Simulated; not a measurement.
Starting cell, Na₂S (anti-fluorite):

```
CELL_PARAMETERS angstrom
      0.00000     6.56784     6.56784
      3.28392     3.28392     6.56784
      3.28392     3.28392     0.00000
ATOMIC_POSITIONS crystal
  Na 0.00000 0.25000 0.25000
  Na 0.50000 0.25000 0.25000
  Na 0.00000 0.75000 0.75000
  Na 0.50000 0.75000 0.75000
  S  0.00000 0.00000 0.00000
  S  0.50000 0.00000 0.00000
```

The atoms are displaced by Q × the pattern below (from a DFPT mode at X = (0.5, 0.5, 0.0), largest move 1; Q in Å), at fixed cell. It is one choice among 2 degenerate patterns. (q is in reciprocal vectors of the primitive cell; the cell shown is doubled to hold the pattern.)

```
atom       x       y      z
----  ------  ------  -----
Na1    0.631   0.000  0.000
Na2   -0.631   0.000  0.000
Na3    0.631   0.000  0.000
Na4   -0.631   0.000  0.000
S5     0.000   1.000  0.000
S6     0.000  -1.000  0.000
```

Method: PBE (plane waves to 420 eV, PAW, scalar-relativistic). k mesh 9×9×9 (Γ-centred), Fermi-Dirac smearing 0.05 eV. Na2S was relaxed with its symmetry unable to fall.

At one point of the scan the forces (eV/Å) are:

```json
[
 {"atom": "Na1", "Fx": "0.147", "Fy": "0.000", "Fz": "0.000"},
 {"atom": "Na2", "Fx": "-0.147", "Fy": "0.000", "Fz": "0.000"},
 {"atom": "Na3", "Fx": "0.147", "Fy": "0.000", "Fz": "0.000"},
 {"atom": "Na4", "Fx": "-0.147", "Fy": "0.000", "Fz": "0.000"},
 {"atom": "S5", "Fx": "0.000", "Fy": "0.316", "Fz": "0.000"},
 {"atom": "S6", "Fx": "0.000", "Fy": "-0.316", "Fz": "0.000"}
]
```

Which point is it?
A. Q = -0.120 Å
B. Q = -0.030 Å
C. Q = -0.150 Å
D. Q = -0.060 Å

A, Q = -0.120 Å

(A displaced cell: forces are minus the slopes of the energy, force constants its curvatures, and phonons follow from these.)
